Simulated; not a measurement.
Input:

Input:
```yaml
crystal:
  lattice:
    - [3.4448380018, 0.0, 0.0]
    - [0.0, 6.2155505488, 0.0]
    - [0.0, 0.0, 13.8395830185]
  atoms:
    - { symbol: Te, position: [0.5, 0.7924501958, 0.9037881119] }
    - { symbol: Te, position: [0.0, 0.2075498042, 0.4037881119] }
    - { symbol: Te, position: [0.5, 0.7019585216, 0.3577502136] }
    - { symbol: Te, position: [0.0, 0.2980414784, 0.8577502136] }
    - { symbol: Te, position: [0.0, 0.8569601882, 0.6574324852] }
    - { symbol: Te, position: [0.5, 0.1430398118, 0.1574324852] }
    - { symbol: Te, position: [0.0, 0.6466045051, 0.1111560916] }
    - { symbol: Te, position: [0.5, 0.3533954949, 0.6111560916] }
    - { symbol: W, position: [0.5, 0.9581994184, 0.5154427178] }
    - { symbol: W, position: [0.0, 0.0418005816, 0.0154427178] }
    - { symbol: W, position: [0.5, 0.3972792049, 0.9997203801] }
    - { symbol: W, position: [0.0, 0.6027207951, 0.4997203801] }
kpoints:
  mp_grid: { grid: [12, 7, 3] }
  band_path:
    path:
      - [[0.0, 0.0, 0.0], [0.5, 0.0, 0.0], [0.5, 0.5, 0.0], [0.0, 0.5, 0.0], [0.0, 0.0, 0.0], [0.0, 0.0, 0.5], [0.5, 0.0, 0.5], [0.5, 0.5, 0.5], [0.0, 0.5, 0.5], [0.0, 0.0, 0.5]]  # Γ-X-S-Y-Γ-Z-U-R-T-Z
      - [[0.5, 0.0, 0.0], [0.5, 0.0, 0.5]]  # X-U
      - [[0.0, 0.5, 0.0], [0.0, 0.5, 0.5]]  # Y-T
      - [[0.5, 0.5, 0.0], [0.5, 0.5, 0.5]]  # S-R
    npoints: 9
basis: { xc_grid: 2 }
hamiltonian:
  xc: lda
  pseudopotentials: { kind: paw }
scf:
  n_extra_bands: 24
  convergence: { dr2_threshold: 0.0000000001 }
  occupations: { method: gaussian, width: 0.05 }
checkpoint: { write: metal.run }
output:
  forces: true
  stress: true
  eigenvalues: true
  cutoff_correction: 700 eV
  dos:
    e_range: [-15.0, 12.0]
    de: 0.05
    nscf_kmesh: { grid: [18, 10, 5] }
    projected: { site_lists: { cell: [Te, W] } }
```

Output (shortened):

```
Pseudopotential: Te, paw, valence charge 16
Pseudopotential: W, paw, valence charge 14
Functional definition: SPW92
Crystal: 12 atoms, lattice volume = 296.327 Å³
Basis set: ecut = 420 eV, 5813 PW (Γ), exchange–correlation on 48×90×192 points (8 copies of the dense FFT grid, shifted against one another)
Bands: 116, of which v1, the nominal top of the filled ones, is band 92 counted from 1 (91 counted from 0)
Symmetry: 4 space group operations
Space group: Pmn21 (ITA 31), of the structure as read, at distance tolerance 6.7e-5 Å
k-points: 56 of 252 (time reversal used)
SCF iter   1: F=—  HF=-95138.320866 eV  |F-HF|=—  |Δ(HF+E_count)|=         —  Δρ=6.28e-3  dr2=4.92e-2  ethr=1.77e-3  ⟨swp⟩=6.0  Hψ=27816  notcnv=0  defer=172
preconditioner: auto → LDOS
SCF iter   2: F=—  HF=-95138.314636 eV  |F-HF|=—  |Δ(HF+E_count)|=   6.23e-3  Δρ=1.89e-3  dr2=1.98e-2  ethr=2.67e-5  ⟨swp⟩=2.1  Hψ=12456  notcnv=0  defer=1008
SCF iter   3: F=—  HF=-95138.311656 eV  |F-HF|=—  |Δ(HF+E_count)|=   2.98e-3  Δρ=1.18e-3  dr2=1.57e-2  ethr=1.08e-5  ⟨swp⟩=2.0  Hψ=10748  notcnv=0  defer=1008
SCF iter   4: F=—  HF=-95138.309728 eV  |F-HF|=—  |Δ(HF+E_count)|=   1.93e-3  Δρ=4.77e-4  dr2=1.67e-3  ethr=8.56e-6  ⟨swp⟩=2.0  Hψ=6703  notcnv=0  defer=1008
SCF iter   5: F=—  HF=-95138.309365 eV  |F-HF|=—  |Δ(HF+E_count)|=   3.63e-4  Δρ=1.14e-4  dr2=1.13e-4  ethr=9.10e-7  ⟨swp⟩=2.0  Hψ=7051  notcnv=0  defer=1008
SCF iter   6: F=—  HF=-95138.309343 eV  |F-HF|=—  |Δ(HF+E_count)|=   2.20e-5  Δρ=2.18e-5  dr2=3.04e-6  ethr=6.16e-8  ⟨swp⟩=2.0  Hψ=7170  notcnv=0  defer=1008
SCF iter   7: F=—  HF=-95138.309425 eV  |F-HF|=—  |Δ(HF+E_count)|=   8.16e-5  Δρ=6.03e-6  dr2=2.24e-7  ethr=1.65e-9  ⟨swp⟩=2.0  Hψ=7981  notcnv=0  defer=841
SCF iter   8: F=—  HF=-95138.309425 eV  |F-HF|=—  |Δ(HF+E_count)|=   1.57e-8  Δρ=1.50e-6  dr2=5.44e-9  ethr=1.22e-10  ⟨swp⟩=2.0  Hψ=7066  notcnv=0  defer=841
SCF iter  10: F=-95138.309425 eV  HF=-95138.309425 eV  |F-HF|=4.37e-11  |Δ(HF+E_count)|=  5.82e-11  Δρ=1.73e-7  dr2=8.93e-11  ethr=1.00e-12  ⟨swp⟩=12.1  Hψ=34190  notcnv=0
SCF 1 converged in 10 iterations: F = -95138.309425 eV  dr2 = 8.93e-11
NSCF: frozen V_eff on 112 k-points
NSCF: frozen V_eff on 180 k-points
SCF converged after 10 iterations
Free energy (F): -95138.309425 eV
Harris-Foulkes:  -95138.309425 eV  (|F-HF|=4.37e-11)
Internal energy: -95138.305660 eV  (E = F + TS)
E sigma→0 (E₀):  -95138.307542 eV
Entropy (-TS):   -0.003765 eV (-0.314 meV/atom)
Estimated correction to a cutoff of 700 eV: -0.015925 eV
Fermi energy:    13.064047 eV
--- Per-component energies (eV) ---
  E_band       = -2421.171458
  E_kinetic    = 3274.611683
  E_local      = -14271.656186  (includes V_loc(G=0)·N_el)
  E_nonlocal   = -2406.388296
  E_hartree    = 8187.427507
  E_xc         = -2058.046606
  E_vxc        = -1804.065159  (∫ρ·V_xc dr)
  E_paw        = -69323.838761  (= ΣΔE_a)
  E_vpaw       = -3588.526634  (= ΣTr[D̂ρ^β])
  E_aug_tail   = -0.001880  (compensation charges beyond the density's cutoff)
  E_ewald      = -18546.975023
  E_core_change = 6.561901  (= ΣΔE_core)
  E_smearing   = -0.003765  (= −TS)
  E_closure    =  0.000000  (closes the sum)
  Σ components = -95138.309425   (vs F -95138.309425, Δ=0.00e0)
  [band-id]    e_kinetic+e_local+e_nonlocal+2·e_hartree+e_vxc+e_vpaw+e_augmentation_tail = -2421.171457   (vs E_band -2421.171458, Δ=6.94e-7)
--- Forces (eV/Å), atoms counted from 1 ---
  atom   1  Te     0.00000000     0.00044643    -0.00006658
  atom   2  Te     0.00000000    -0.00044643    -0.00006658
  atom   3  Te     0.00000000    -0.00019327     0.00020326
  atom   4  Te     0.00000000     0.00019327     0.00020326
  atom   5  Te     0.00000000    -0.00017183    -0.00038120
  atom   6  Te     0.00000000     0.00017183    -0.00038120
  atom   7  Te     0.00000000     0.00030049    -0.00008597
  atom   8  Te     0.00000000    -0.00030049    -0.00008597
  atom   9  W      0.00000000    -0.00016060     0.00016940
  atom  10  W      0.00000000     0.00016060     0.00016940
  atom  11  W      0.00000000    -0.00125509     0.00016146
  atom  12  W      0.00000000     0.00125509     0.00016146
  max |Σ_I F_I| component: 7.39e-7 eV/Å
--- Stress (GPa, compression-positive) ---
       -0.001097       0.000000       0.000000
        0.000000      -0.004006       0.000000
        0.000000       0.000000      -0.003256
  P = ⅓ Tr σ = -0.0028 GPa (-0.028 kbar)
--- Band table (eV; the first three rows and the last of 56) ---
  k-point 0: bands = ["-61.0063", "-61.0063", "-60.9626", "-60.9626", "-25.4450", "-25.4450", "-25.3983", "-25.3983", "-25.3364", "-25.3364", "-25.2336", "-25.2336", "-25.1802", "-25.1802", "-24.9970", "-24.9970", "-23.9267", "-23.9261", "-23.9121", …
  k-point 1: bands = ["-61.0063", "-61.0063", "-60.9626", "-60.9626", "-25.4450", "-25.4450", "-25.3983", "-25.3983", "-25.3364", "-25.3364", "-25.2336", "-25.2336", "-25.1802", "-25.1802", "-24.9970", "-24.9970", "-23.9265", "-23.9263", "-23.9119", …
  k-point 2: bands = ["-61.0063", "-61.0063", "-60.9626", "-60.9626", "-25.4461", "-25.4461", "-25.3985", "-25.3984", "-25.3364", "-25.3364", "-25.2332", "-25.2332", "-25.1800", "-25.1800", "-24.9954", "-24.9954", "-23.9266", "-23.9261", "-23.9120", …
  k-point 55: bands = ["-60.9839", "-60.9839", "-60.9799", "-60.9799", "-25.5107", "-25.5107", "-25.5057", "-25.5057", "-25.3108", "-25.3108", "-25.3034", "-25.3034", "-25.0729", "-25.0729", "-25.0728", "-25.0728", "-23.9119", "-23.9119", "-23.9057", …
```

Cost: roughly 16 core-minutes on shared cores.

Space group Pmn2_1. The workflow started from a Materials Project entry (that database holds measured and hypothetical structures alike); the Crystallography Open Database files this formula in space group No. 31, but the cells were not matched. Its standing as an ambient phase is unchecked. The cell was relaxed with LDA under the symmetry of its start; its stability against distortions is not shown here. The run is not spin-polarised. A crystal of weakly bound layers computed without a dispersion correction: the cell and the soft elastic constants depend strongly on that. Spin–orbit coupling is left out wherever it is not named.

Potentials: the later of the program's two PAW sets.

The program is a plane-wave DFT code.
